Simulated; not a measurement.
A scan (energy against volume; even scaling of the relaxed cell, symmetry kept) gave these values. Computed with PBE (plane waves to 420 eV, PAW, scalar-relativistic).

The bulk modulus B₀ (third-order Birch-Murnaghan fit) is 84.5 GPa. The pressure derivative B₀′ (fit) is 4.5 and the equilibrium volume of the fit comes out as 17.53 Å³/atom.

**Question.** Of these crystals, all scanned alike, which one is it?
(A) MgO (rock salt)
(B) SrO (rock salt)
(C) Mg₂Si (antifluorite type, space group Fm-3m)
(D) CsSnBr₃ (cubic perovskite)

**Answer.** B, SrO (rock salt). The others have, for the bulk modulus: Mg2Si 54.0 GPa, MgO 149 GPa, CsSnBr3 19.2 GPa

All were relaxed with their symmetry unable to fall. CsSnBr3 was placed on the cubic-perovskite prototype, a real phase that it takes from about room temperature upwards; on cooling it distorts to lower symmetry.

(A scan under strain: stresses follow from slopes of the energy per volume, elastic moduli from its curvatures.)
